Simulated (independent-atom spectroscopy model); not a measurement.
# YbNi₂: microprobe k-ratios

Material: YbNi₂, density 10.784 g/cm³ (from a cell in the Crystallography Open Database). Simulated microprobe data: single-scattering Monte Carlo (8000 tracks, Dirac elastic cross sections, Joy-Luo stopping), k-ratios against notional pure-element standards, absorption on the way out, no fluorescence or Coster-Kronig feeding. H to Be give no line.

Input settings:

```yaml
task: "epma"
elements: ["Yb", "Ni"]
counts: [1, 2]
density: 10.784   # g/cm^3
beam_energy: 15.0   # keV
take_off_angle: 52.5   # deg
```

Beam 15 keV at normal incidence, take-off angle 52.5°.

```csv
line,mass share (%),k-ratio,k / mass fraction,escaping fraction,mean depth (nm)
Yb Lα,59.6,0.526,0.88,0.98,110
Ni Kα,40.4,0.466,1.15,0.98,110
```

Run: 0.35 s of CPU time on 1 thread of Intel(R) Xeon(R) Processor @ 2.60GHz (shared host), peak memory 0.87 GiB. The time includes the standards where they had not yet been cached.
